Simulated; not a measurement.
The numbers come from plane-wave PAW DFT: PBEsol, no spin polarisation, 420 eV, 7×7×7 Γ-centred k points, fermi-dirac occupations (width 0.1 eV). Nothing was relaxed.

Computed maps in the lattice plane spanned by a (left to right, 4.70 Å, 14 points from zero) and b (bottom to top, 4.70 Å, 14 points from zero), 120° apart, at height 0.773 along c. The fields are smooth PAW ones with compensation charges, not the true ones near nuclei.

Valence density. Digits on a logarithmic scale: 0 up to 0.03 e/Å³, each further digit a factor of 1.6, 9 from 1.3 e/Å³ up:
```
99999799998535
99999999996347
99999999974358
89999988642247
67999765322245
69998642222234
89998522232235
99996322332247
99974223322258
88642222222247
55332222222345
33454433454433
35787545787532
69998668998533
```

ELF. Ten even steps from '0' (0.02) to '9' (0.86):
```
98476376499405
94595693598019
97970897992049
76501677730048
23686222100012
27997200000000
86377200131003
94597101441028
99993003420049
99820001100048
64000000000004
00144100244000
05998203898400
79997228999600
```

Q: The cell is HC₂ClO₆. Which atoms lie within 0.2 Å of this plane, and where (fractions of a and b)?

A: O at (0.11, 0.45), O at (0.55, 0.89), O at (0.11, 0.89), C at (0.26, 0.74). The whole cell:
```
CELL_PARAMETERS angstrom
4.70065 0.00000 0.00000
-2.35032 4.07088 0.00000
-2.35032 1.35696 5.22959
ATOMIC_POSITIONS crystal
Cl 0.50000 0.50000 0.50000
H 0.00000 0.00000 0.00000
O 0.11133 0.44962 0.77304
O 0.55038 0.88867 0.77304
O 0.11133 0.88867 0.77304
O 0.44962 0.11133 0.22696
O 0.88867 0.55038 0.22696
O 0.88867 0.11133 0.22696
C 0.26074 0.73926 0.78222
C 0.73926 0.26074 0.21778
```

Origin: a known structure type with other elements, at an estimated volume, so it need not be a known compound. Caveats: many states at the Fermi level without spin polarisation, so a magnetic state may lie lower; atoms or cell far from equilibrium.

The run behind this (10 atoms in its input) needed 57 s on one thread (processor not recorded). The program was a development build.
